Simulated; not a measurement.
Input file for the unnamed code:

Unnamed-code input:
```yaml
crystal:
  lattice:
    - [-2.1656519947, 2.1656519947, 5.0243238515]
    - [2.1656519947, -2.1656519947, 5.0243238515]
    - [2.1656519947, 2.1656519947, -5.0243238515]
  atoms:
    - { symbol: Ca, position: [0.0, 0.0, 0.0] }
    - { symbol: Si, position: [0.6149968561, 0.6149968561, 0.0] }
    - { symbol: Si, position: [0.3850031439, 0.3850031439, 0.0] }
    - { symbol: Au, position: [0.75, 0.25, 0.5] }
    - { symbol: Au, position: [0.25, 0.75, 0.5] }
kpoints:
  mp_grid: { grid: [13, 13, 13] }
hamiltonian:
  xc: r2scan
  pseudopotentials: { kind: paw }
scf:
  occupations: { method: gaussian, width: 0.05 }
relax:
  f_tol: 0.01
  max_steps: 60
  cell: { stress_tol: 0.015 }
output: { eigenvalues: true }
```

Output (shortened):

```
Relaxation: its limit of steps is 60 (relax.max_steps)
Pseudopotentials: kind: paw
Pseudopotential: Ca, paw, valence charge 10
Pseudopotential: Si, paw, valence charge 4
Pseudopotential: Au, paw, valence charge 19
Functional definition: r2SCAN
Crystal: 5 atoms, lattice volume = 94.257 Å³
Basis set: ecut = 500 eV, 2387 PW (Γ), exchange–correlation on 180×180×180 points (64 copies of the dense FFT grid, shifted against one another)
Bands: 34, of which v1, the nominal top of the filled ones, is band 28 counted from 1 (27 counted from 0)
Symmetry: 16 space group operations
Space group: I4/mmm (ITA 139), of the structure as read, at distance tolerance 4.6e-5 Å
k-points: 196 of 2197
PAW frozen core: Ca, regenerated for the run's functional
PAW frozen core: Si, regenerated for the run's functional
PAW frozen core: Au, regenerated for the run's functional
Initial wavefunctions: pseudopotential atomic-orbital guess
Eigensolver: davidson
Functional: x = r2scan, c = r2scan; τ floored in thin density (d = 2e-4 eV/Å³)
all-band conjugate gradients solve this SCF's bands
SCF 1 converged in 7 iterations: F = -29429.370367 eV  dr2 = 6.07e-8
relax step   1: F+E_penalty+E_count = -29429.37036654 eV  Δ(F+E_penalty+E_count) = +0.000e0 eV  max|allowed force component| = 1.950e-2 eV/Å  Δτ_max = 0.0000 Å  P = +0.037 GPa  Ω = 94.257 Å³  (7 SCF iters, dr2 threshold 1.00e-7 eV, accepted)
density extrapolation: transplant  |δρ|_rms = 5.006e-2 e/Å³  SAD shift = 2.144e-3 e/Å³
Crystal: 5 atoms, lattice volume = 94.261 Å³
Basis set: ecut = 500 eV, 2403 PW (Γ), exchange–correlation on 180×180×180 points (64 copies of the dense FFT grid, shifted against one another)
Initial density: handed on by an earlier stage of this run
Initial wavefunctions: those handed on with the density
SCF 2 converged in 5 iterations: F = -29429.370506 eV  dr2 = 2.89e-8
relax step   2: F+E_penalty+E_count = -29429.37050613 eV  Δ(F+E_penalty+E_count) = -1.396e-4 eV  max|allowed force component| = 7.723e-3 eV/Å  Δτ_max = 0.0020 Å  P = +0.002 GPa  Ω = 94.261 Å³  energy of the carried Pulay correction = -9.622e-7 eV  (5 SCF …
Crystal: 5 atoms, lattice volume = 94.261 Å³
Initial wavefunctions: pseudopotential atomic-orbital guess (no wavefunctions were taken with the density)
SCF 3 converged in 7 iterations: F = -29429.370505 eV  dr2 = 1.27e-12
relax step   3: F+E_penalty+E_count = -29429.37050474 eV  Δ(F+E_penalty+E_count) = +1.392e-6 eV  max|allowed force component| = 7.688e-3 eV/Å  Δτ_max = 0.0000 Å  P = +0.002 GPa  Ω = 94.261 Å³  stress off target by 2.23e-3 GPa  SCF on the basis re-selected at …
SCF converged after 7 iterations
Free energy (F): -29429.370505 eV
Harris-Foulkes:  -29429.370505 eV  (|F-HF|=1.46e-11)
Internal energy: -29429.368533 eV  (E = F + TS)
E sigma→0 (E₀):  -29429.369519 eV
Entropy (-TS):   -0.001972 eV (-0.394 meV/atom)
Fermi energy:    13.093366 eV
--- Per-component energies (eV) ---
  E_band       = -811.647716
  E_kinetic    = 1569.662763
  E_local      = -6195.244480  (includes V_loc(G=0)·N_el)
  E_nonlocal   = 257.233886
  E_hartree    = 2611.544179
  E_xc         = -679.004920
  E_vxc        = -913.461842  (∫ρ·V_xc dr)
  E_paw        = -21361.572806  (= ΣΔE_a)
  E_vpaw       = -811.911466  (= ΣTr[D̂ρ^β])
  E_aug_tail   = 0.001543  (compensation charges beyond the density's cutoff)
  E_vtau       = 58.983473  (kinetic-family band-sum trace: ∫τ·v_τ [+ j·A + Jᵃ·Aᵃ] dr)
  E_ewald      = -5631.262519
  E_core_change = -0.726179  (= ΣΔE_core)
  E_smearing   = -0.001972  (= −TS)
  E_closure    = 0.000000  (closes the sum)
  Σ components = -29429.370505   (vs F -29429.370505, Δ=0.00e0)
--- Forces (eV/Å), atoms counted from 1 ---
  atom   1  Ca     0.00000000     0.00000000     0.00000000
  atom   2  Si     0.00000000     0.00000000    -0.00768822
  atom   3  Si     0.00000000     0.00000000     0.00768822
  atom   4  Au     0.00000000     0.00000000     0.00000000
  atom   5  Au     0.00000000     0.00000000     0.00000000
  max |Σ_I F_I| component: 1.39e-17 eV/Å
--- Stress (GPa, compression-positive) ---
        0.002230       0.000000       0.000000
        0.000000       0.002230       0.000000
        0.000000       0.000000       0.002123
  P = ⅓ Tr σ = 0.0022 GPa (0.022 kbar)
  The stress holds the Pulay correction. Without it, at fixed plane waves, as pw.x and ABINIT print it: P = -0.0351 GPa
  The stress includes an estimate of the error left by incomplete SCF convergence (largest component 0.0000 GPa).
--- Band table (eV; the first three rows and the last of 196) ---
  k-point 0: bands = ["-95.6363", "-95.6328", "-46.4977", "-46.4977", "-46.4677", "-46.4566", "-46.4403", "-46.4403", "-29.7479", "-9.9076", "-9.8846", "-9.8846", "1.2163", "4.1636", "5.6558", "6.3094", "6.4293", "6.4293", "7.9832", "7.9832", "8.2407", …
  k-point 1: bands = ["-95.6362", "-95.6329", "-46.4980", "-46.4941", "-46.4674", "-46.4570", "-46.4439", "-46.4400", "-29.7477", "-9.9072", "-9.8868", "-9.8861", "1.3073", "4.2048", "5.7161", "6.2892", "6.4706", "6.4910", "7.7504", "7.9744", "8.2134", …
  k-point 2: bands = ["-95.6359", "-95.6332", "-46.4990", "-46.4842", "-46.4665", "-46.4578", "-46.4541", "-46.4392", "-29.7473", "-9.9064", "-9.8925", "-9.8903", "1.5655", "4.3171", "5.7935", "6.3014", "6.6331", "6.6689", "7.3843", "7.8709", "8.1464", …
  k-point 195: bands = ["-95.6362", "-95.6328", "-46.4969", "-46.4969", "-46.4676", "-46.4568", "-46.4412", "-46.4411", "-29.7476", "-9.9151", "-9.8860", "-9.8837", "2.4018", "2.6047", "5.8934", "6.3400", "6.5348", "6.5634", "7.2708", "7.8017", "7.8277", …
  band table: 34 of 34 bands, residual norms ≤ 1.0e-3 eV
--- Relaxed structure (2 steps of the walk, 2 accepted, 1 SCFs on fresh bases) ---
  F+E_penalty+E_count = -29429.37050474 eV   max|allowed force component| = 7.688e-3 eV/Å   (the final SCF, on the basis selected at the relaxed cell)
to start a new deck from the relaxed geometry:
  cell:  # Å, volume = 94.2614 Å³
    - [-2.1639140684969065, 2.1639140684969065, 5.032618196262963]
    - [2.1639140684969065, -2.1639140684969065, 5.032618196262963]
    - [2.1639140684969065, 2.1639140684969065, -5.032618196262963]
  atoms:
    - { symbol: Ca, position: [0.0, 0.0, 0.0] }
    - { symbol: Si, position: [0.6147982077315866, 0.6147982077315866, 0.0] }
    - { symbol: Si, position: [0.3852017922684134, 0.3852017922684134, 0.0] }
    - { symbol: Au, position: [0.75, 0.25, 0.5] }
    - { symbol: Au, position: [0.25, 0.75, 0.5] }
```

Cost: around 110 core-seconds (rough) on shared cores.

The first step of the workflow began from a Materials Project structure, measured or hypothetical; the Crystallography Open Database files this formula in space group No. 139, but the cells were not matched. Whether it is the stable phase at ambient conditions was not checked. Symmetry was held in the r²SCAN relaxation; whether a distortion lowers the energy is not shown. Spin–orbit coupling is left out wherever it is not named.

Potentials: the later of the program's two PAW sets.

The unnamed code is a plane-wave DFT program.
